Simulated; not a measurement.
**Varying the input for CrTe₂**

The reference input for the program (plane-wave DFT with PAW):

```yaml
crystal:
  lattice:
    - [3.8632595901, 0.0, 0.0]
    - [-1.9316297951, 3.3456809465, 0.0]
    - [0.0, 0.0, 6.1995532122]
  atoms:
    - { symbol: Cr, position: [0.0, 0.0, 0.5], spin: 3.0 }
    - { symbol: Te, position: [0.33333333, 0.66666667, 0.25212453] }
    - { symbol: Te, position: [0.66666667, 0.33333333, 0.74787547] }
basis:
  ecutwfc: 420
kpoints:
  mp_grid: { grid: [6, 6, 4] }
hamiltonian:
  xc: pbe
scf:
  occupations: { method: gaussian, width: 0.1 }
  lower_state_search: "off"
output:
  forces: true
  stress: true
  eigenvalues: true
  populations: true
magnetization:
  spin_polarized: true
```

Command:

```bash
dft run input.yaml --threads 1 --pin off --max-ram 1331MiB --backend cpu --events-out ev --progress --plain --runs-dir out
```

The run converges in 13 SCF iterations on 24 irreducible k-points: pressure -0.58 GPa, largest force 0.006 eV/Å, no gap, cell moment 2.46 μB.

Settings here are deliberately varied, not converged. Each trial's input is given as a difference from the reference's; energies are extrapolated to zero smearing where there is one, and pressure is positive in compression.

Problem. Trial 1 (origin moved):

```diff
 crystal:
   atoms:
-    - { symbol: Cr, position: [0.0, 0.0, 0.5], spin: 3.0 }
-    - { symbol: Te, position: [0.33333333, 0.66666667, 0.25212453] }
-    - { symbol: Te, position: [0.66666667, 0.33333333, 0.74787547] }
+    - { symbol: Cr, position: [0.592, 0.577, 0.597] }
+    - { symbol: Te, position: [0.9253333333, 1.2436666667, 0.34912453] }
+    - { symbol: Te, position: [1.2586666667, 0.9103333333, 0.84487547] }
 kpoints:
-  mp_grid: { grid: [6, 6, 4] }
+  mp_grid: { grid: [3, 3, 1] }
 scf:
-  occupations: { method: gaussian, width: 0.1 }
-  lower_state_search: "off"
+  occupations: { method: gaussian }
 output:
-  populations: true
```

How does this run end?

Solution. The run converges in 14 SCF iterations on 3 irreducible k-points: energy 94.0 meV per atom below the reference, pressure -1.53 GPa, largest force 0.195 eV/Å, no gap, cell moment 2.67 μB. It warns that no starting moments were given.

Problem. Trial 2:

```diff
 crystal:
   atoms:
-    - { symbol: Cr, position: [0.0, 0.0, 0.5], spin: 3.0 }
-    - { symbol: Te, position: [0.33333333, 0.66666667, 0.25212453] }
-    - { symbol: Te, position: [0.66666667, 0.33333333, 0.74787547] }
+    - { symbol: Cr, position: [0.0, 0.0, 0.5], spin: 2.99 }
+    - { symbol: Te, position: [0.3333333333, 0.6666666667, 0.25212453], spin: -0.17 }
+    - { symbol: Te, position: [0.6666666667, 0.3333333333, 0.74787547], spin: -0.17 }
 kpoints:
-  mp_grid: { grid: [6, 6, 4] }
+  mp_grid: { grid: [2, 1, 4] }
 scf:
-  occupations: { method: gaussian, width: 0.1 }
+  occupations: { method: fermi_dirac, width: 0.039 }
```

What happens?

Solution. The run converges in 16 SCF iterations on 6 irreducible k-points: energy 1.18 eV per atom above the reference, pressure 9.41 GPa, largest force 0.593 eV/Å, no gap, cell moment 2.25 μB. It warns that the mesh lowers the symmetry.

Problem. Trial 3:

```diff
 crystal:
   atoms:
-    - { symbol: Cr, position: [0.0, 0.0, 0.5], spin: 3.0 }
-    - { symbol: Te, position: [0.33333333, 0.66666667, 0.25212453] }
-    - { symbol: Te, position: [0.66666667, 0.33333333, 0.74787547] }
+    - { symbol: Cr, position: [0.0, 0.0, 0.5], spin: 2.99 }
+    - { symbol: Te, position: [0.3333333333, 0.6666666667, 0.25212453], spin: -0.17 }
+    - { symbol: Te, position: [0.6666666667, 0.3333333333, 0.74787547], spin: -0.17 }
 basis:
-  ecutwfc: 420
+  ecutwfc: 190
+  ecutrho_ratio: 8
 kpoints:
-  mp_grid: { grid: [6, 6, 4] }
+  mp_grid: { kspacing: 0.84 }
 hamiltonian:
-  xc: pbe
+  xc: rpbe
 scf:
+  n_extra_bands: 20
+  mixing: { algorithm: anderson, beta: 0.22, ndim: 3, preconditioner: kerker }
+  convergence: { dr2_threshold: "1e-8 eV" }
+  max_iter: 81
```

What does the program give?

Solution. The run converges in 29 SCF iterations on 6 irreducible k-points: pressure -4.64 GPa (unreliable at so low a cutoff), largest force 0.508 eV/Å (unreliable too), no gap, cell moment 2.56 μB. It warns that the cutoff lies under the recommended one, 420 eV for these potentials; that the state wasn't tested for a lower one; that the SCF threshold is loose for the stress. Forces of RPBE on these PAW sets can be off by 10 %.

Problem. Trial 4:

```diff
 crystal:
   atoms:
-    - { symbol: Cr, position: [0.0, 0.0, 0.5], spin: 3.0 }
-    - { symbol: Te, position: [0.33333333, 0.66666667, 0.25212453] }
-    - { symbol: Te, position: [0.66666667, 0.33333333, 0.74787547] }
+    - { symbol: Cr, position: [0.0, 0.0, 0.5], spin: 2.99 }
+    - { symbol: Te, position: [0.3333333333, 0.6666666667, 0.25212453], spin: -0.17 }
+    - { symbol: Te, position: [0.6666666667, 0.3333333333, 0.74787547], spin: -0.17 }
 basis:
-  ecutwfc: 420
+  ecutwfc: 280
```

How does this run end?

Solution. The run converges in 14 SCF iterations on 24 irreducible k-points: energy 311 meV per atom above the reference, pressure -0.52 GPa, largest force 0.049 eV/Å, no gap, cell moment 2.46 μB. It warns that the cutoff lies under the recommended one, 420 eV for these potentials.

Problem. Trial 5:

```diff
 crystal:
   atoms:
-    - { symbol: Cr, position: [0.0, 0.0, 0.5], spin: 3.0 }
-    - { symbol: Te, position: [0.33333333, 0.66666667, 0.25212453] }
-    - { symbol: Te, position: [0.66666667, 0.33333333, 0.74787547] }
+    - { symbol: Cr, position: [0.0, 0.0, 0.5], spin: 2.99 }
+    - { symbol: Te, position: [0.3333333333, 0.6666666667, 0.25212453], spin: -0.17 }
+    - { symbol: Te, position: [0.6666666667, 0.3333333333, 0.74787547], spin: -0.17 }
 basis:
-  ecutwfc: 420
+  ecutwfc: 60
 scf:
+  max_iter: 69
```

How does this run end?

Solution. It warns that the cutoff lies under the recommended one, 420 eV for these potentials. The SCF settles after 18 iterations, but the program refuses the result:

```text
Error: refused after 18 iterations: one_centre_occupation = 2.92e0 (threshold 2.00e0); read on the Te atom at site 2 (counted from 0), in its partial waves of l = 0. The loop had accepted its state. The figure is how many electrons the atom's PAW partial-wave expansion lays in one spin orbital inside its sphere …
```

Problem. Trial 6:

```diff
 crystal:
   atoms:
-    - { symbol: Cr, position: [0.0, 0.0, 0.5], spin: 3.0 }
-    - { symbol: Te, position: [0.33333333, 0.66666667, 0.25212453] }
-    - { symbol: Te, position: [0.66666667, 0.33333333, 0.74787547] }
+    - { symbol: Cr, position: [0.0, 0.0, 0.5], spin: 2.99 }
+    - { symbol: Te, position: [0.3333333333, 0.6666666667, 0.25212453], spin: -0.17 }
+    - { symbol: Te, position: [0.6666666667, 0.3333333333, 0.74787547], spin: -0.17 }
 basis:
-  ecutwfc: 420
+  ecutwfc: 210
 scf:
-  occupations: { method: gaussian, width: 0.1 }
+  occupations: { method: fermi_dirac, width: 0.04 }
```

What does the program give?

Solution. The run converges in 13 SCF iterations on 24 irreducible k-points: energy 5.44 eV per atom above the reference, pressure -2.82 GPa (unreliable at so low a cutoff), largest force 0.498 eV/Å (unreliable too), no gap, cell moment 2.45 μB. It warns that the cutoff lies under the recommended one, 420 eV for these potentials.

Cost: 7 timed runs behind this (inputs of 3 atoms; 1 unconverged or failed) lasted 4.7 to 23 s of wall time each (median 8.5 s), on one thread (processor not recorded). Among them: RPBE single point, 7.5 s; PBE single point (5 runs), 4.7 to 23 s each. The times give a sense of scale, and aren't a controlled comparison. The program was a development build.
